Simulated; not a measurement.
HgS (cinnabar type, space group P3_221)

```
CELL_PARAMETERS angstrom
      4.46492     0.00000     0.00000
     -2.23246     3.86673     0.00000
      0.00000     0.00000     9.75823
ATOMIC_POSITIONS crystal
  Hg 0.76921 0.00000 0.66667
  Hg 0.00000 0.76921 0.33333
  Hg 0.23079 0.23079 0.00000
  S  0.44688 0.00000 0.16667
  S  0.00000 0.44688 0.83333
  S  0.55312 0.55312 0.50000
```

The atoms are displaced by Q × the pattern below (from a DFPT mode at Γ, largest move 1; Q in Å), at fixed cell.

```csv
atom,x,y,z
Hg1,0.000,0.997,-0.077
Hg2,-0.863,-0.499,-0.077
Hg3,0.863,-0.499,-0.077
S4,0.000,-0.833,0.482
S5,0.721,0.416,0.482
S6,-0.721,0.416,0.482
```

All values below come from PBE (plane waves to 420 eV, PAW, scalar-relativistic). k mesh 9×9×4 (Γ-centred), Fermi-Dirac smearing 0.05 eV. Energies are smeared free energies. HgS was relaxed with its symmetry unable to fall. Spin-orbit coupling is left out, though Hg is heavy. The relaxed volume of HgS is well above the measured one; the method has no dispersion term. The zero of ΔE is the undisplaced structure.

```
Q (Å)    ΔE (meV/cell)
-------  -------------
-0.2800          118.5
-0.2333           81.4
-0.1867       withheld
-0.1400           28.8
-0.0933           12.7
-0.0467            3.2
0.0000             0.0
0.0467             3.2
0.0933            12.7
0.1400            28.8
0.1867        withheld
0.2333            81.4
0.2800           118.5
```

**Question.** Fit an even polynomial form (powers 2, 4) to the given rows and predict ΔE at Q = 0.1867.

**Answer.** Least squares on the 11 given rows: ΔE = (1457)·Q² + (699.1)·Q⁴, in meV/cell with Q in Å; root-mean-square residual 0.03 meV/cell. At 0.1867 the fit gives 51.6 meV/cell; the calculation gives 51.6 meV/cell, the same to the digits shown. The quadratic term alone would give 50.8 meV/cell.

(For displaced atoms, the force is minus the slope of the energy, and its curvature is a force constant, which sets phonon frequencies.)
